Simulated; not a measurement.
**Property card for two-dimensional RuF2**

RuF2:
```
CELL_PARAMETERS angstrom
      3.10145     0.00000     0.00000
     -1.55072     2.68593     0.00000
      0.00000     0.00000    32.00000
ATOMIC_POSITIONS crystal
  F  0.33333 0.66667 0.45708
  Ru 0.00000 0.00000 0.50000
  F  0.33333 0.66667 0.54292
```
The run is spin-polarised; directions of the spins, atom by atom: 0 ↑ 0.
The layer is periodic in x and y and isolated along z.

Method: PBE (plane waves, PAW). Lattice and atoms are relaxed at this level; other levels are named.

**Structure**

```
Item                                        Result
-------------------------------------  -----------
In-plane lattice                       a = 3.101 Å
Distance between the outermost nuclei       2.75 Å
```

**Electronic structure**

```
Property                                                              Value
-------------------------------------------  ------------------------------
Band gap                                                 0.75 eV (indirect)
Valence-band maximum                                                   at K
Conduction-band minimum                                                at Γ
Ionisation potential (Kohn–Sham)                                    7.23 eV
Electron affinity (Kohn–Sham)                                       6.48 eV
Electron effective mass, in the valley at Γ  band 1: 2.7 mₑ; band 2: 2.0 mₑ
```

**Magnetism**

```
Property                   Value
--------------  ----------------
Magnetic order     ferromagnetic
Net moment      1.33 μB per atom
```

Space group P-6m2 (1H MX2-type). The layer was typed in or built on a layer type; whether it exists free-standing was not checked. The cell was relaxed with PBE under the symmetry of its start; its stability against distortions is not shown here. Spin order of the final state: ferromagnetic, chosen from 2 collinear starts compared on coarse meshes (ties went to the first, and starts can fall back to one state), not a proven ground state. No Hubbard U is applied. Spin–orbit coupling is left out wherever it is not named.

Potentials: the later of the program's two PAW sets.
